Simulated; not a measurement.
Values for one crystal, relaxed and computed with DFT-r²SCAN with PAW potentials; other levels are named.

Volume per atom: 17.45 Å³
Band gap: 2.01 eV (smallest direct gap 2.03 eV)
Valence-band maximum: at F
Conduction-band minimum: off the standard path, at k = (0.146, 0.479, -0.188)

**Question.** Pick the material that matches.
A) KNdO2, R-3m (K on 3a, Nd on 3b, O on 6c)
B) MgO, CsCl type
C) DyHSe, P-6m2 (Dy on 1a, H on 1c, Se on 1f)
D) ZnF2, rutile

**Answer.** A, KNdO2, R-3m (K on 3a, Nd on 3b, O on 6c)

The first step of the workflow began from a Materials Project structure, measured or hypothetical; the Crystallography Open Database copy checked does not list it. Whether it is the stable phase at ambient conditions was not checked. The cell was relaxed with r²SCAN under the symmetry of its start; its stability against distortions is not shown here. The final state is ferromagnetic, the only order run, not a proven ground state. The cell computed holds one magnetic atom, so no antiferromagnetic order was within reach. Caveat: open 4f shells can settle in a state that is not the lowest. Other orbital occupations within this spin state were not tried. No Hubbard U is applied. Scalar-relativistic: spin–orbit coupling is off unless named, which matters more the heavier the elements.

Potentials: the later of the program's two PAW sets.
